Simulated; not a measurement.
**Na₃ZnPCO₇: ²³Na NMR of the central transition**

Cell: a Materials Project structure (computed, not necessarily an observed phase).

```cif
data_Na3ZnPCO7
_symmetry_space_group_name_H-M 'P2_1/m'
_symmetry_Int_Tables_number 11
_cell_length_a 5.1820
_cell_length_b 6.7196
_cell_length_c 8.9703
_cell_angle_alpha 90.000
_cell_angle_beta 90.028
_cell_angle_gamma 90.000
loop_
_atom_site_label
_atom_site_type_symbol
_atom_site_symmetry_multiplicity
_atom_site_Wyckoff_symbol
_atom_site_fract_x
_atom_site_fract_y
_atom_site_fract_z
Na1 Na 2 e 0.2396 0.7500 0.0828
Na2 Na 4 f 0.7515 0.9987 0.2604
Zn Zn 2 e 0.2177 0.2500 0.3624
P P 2 e 0.2957 0.7500 0.4146
C C 2 e 0.2642 0.2500 0.0633
O13 O 2 e 0.7143 0.7500 0.0811
O14 O 2 e 0.0376 0.2500 0.1255
O15 O 2 e 0.4686 0.2500 0.1475
O16 O 4 f 0.2187 0.9354 0.3202
O18 O 2 e 0.5958 0.7500 0.4378
O19 O 2 e 0.8344 0.2500 0.4297
```

One atom of each set is listed.

The numbers come from a DFT calculation (r2SCAN, plane waves and PAW, scalar-relativistic, 500 eV cutoff, Γ-centred 5×4×3 k-points, Fermi–Dirac smearing 0.02 eV).

²³Na has I = 3/2 and Q = 104.0 mb (Pyykkö 2018); at 18.8 T its Larmor frequency is ν₀ = 211.9 MHz. Only the quadrupole interaction is simulated: positions count from each site's isotropic chemical shift, and J coupling is left out, as are shift anisotropy and dipolar coupling, which fast spinning averages.

Q: Give C_Q, η, the quadrupolar product P_Q = |C_Q|(1 + η²/3)^½, the second-order isotropic shift and the breadth of the pattern (fast magic-angle spinning) for each Na site.

A: 

```
site         first shell  C_Q (MHz)     η  P_Q (MHz)  δ_QIS (ppm)  breadth (kHz)
 Na1  6 O at 2.36–2.72 Å       4.32  0.68       4.64        -12.0           5.84
 Na2  7 O at 2.31–2.84 Å      -2.33  0.48       2.42        -3.27           1.61
```

δ_QIS = −(ν_Q²/30ν₀²)[I(I+1) − 3/4](1 + η²/3) × 10⁶ ppm with ν_Q = 3|C_Q|/[2I(2I−1)]; it falls as 1/B₀² in ppm, and the breadth as 1/B₀ in kHz.

At this cell the r2SCAN pressure is -5 GPa, so with r2SCAN the cell would shrink if it were relaxed. The entry's cell may itself be off. The largest force is 0.8 eV/Å, so the atoms aren't at the calculated equilibrium and relaxing them would move these values.

Run time: the run behind this (26 atoms in its input) needed 83 s (wall time) on one thread of Intel Xeon 6975P-C (Granite Rapids). Launch command: `dft run input.yaml --threads 1 --pin off --max-ram 2560MiB --backend cpu --events-out ev --progress --plain --runs-dir out`. The host was shared, and the program was a development build.
